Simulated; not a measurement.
ZrTa:
```xyz
2
Lattice="2.8489 0.0000 0.0000 0.0000 2.8489 0.0000 0.0000 0.0000 4.8572" Properties=species:S:1:pos:R:3 pbc="T T T"
Ta     0.0000     0.0000     0.0000
Zr     1.4245     1.4245     2.4286
```

Relaxed with PBEsol. Special points in fractions of this cell's reciprocal vectors: Γ (0.000, 0.000, 0.000); X (0.000, 0.500, 0.000); M (0.500, 0.500, 0.000); Z (0.000, 0.000, 0.500); R (0.000, 0.500, 0.500); A (0.500, 0.500, 0.500).

Q: List the band energies nearest the Fermi level at these points for the unnamed program at the PBEsol with spin–orbit coupling level (PAW).

A: In eV from the Fermi level; about four levels below and three above (degenerate sets whole), none deeper than 8.9 eV; points with the same levels are listed once.

| k | below | above |
|---|---|---|
| Γ | -2.60 -2.60 -0.49 -0.49 | 1.55 1.55 1.59 1.59 |
| X | -0.41 -0.41 -0.20 -0.20 | 2.35 2.35 2.92 2.92 |
| M | -2.71 -2.71 -2.63 -2.63 | 4.03 4.03 4.73 4.73 |
| Z | -1.42 -1.42 -0.24 -0.24 | 0.17 0.17 3.18 3.18 |
| R | -0.65 -0.65 -0.06 -0.06 | 0.99 0.99 1.79 1.79 |
| A | -0.55 -0.55 -0.30 -0.30 | 1.52 1.52 2.77 2.77 |

Space group P4/mmm (L1₀ or tetragonal B2). The start of the workflow was typed in or built on a structure type; neither database checked (COD, Materials Project) lists it. Whether it is the stable phase at ambient conditions was not checked. The PBEsol relaxation kept the symmetry of its start. At this level the phase is mechanically unstable. No spin polarisation was allowed. Its formation energy is positive at this level, so the cell may be metastable or incomplete.

Potentials: the earlier of the program's two PAW sets. The files were generated under PBE; for other functionals the program regenerates the frozen cores, and for LDA and PBEsol the local potential too.
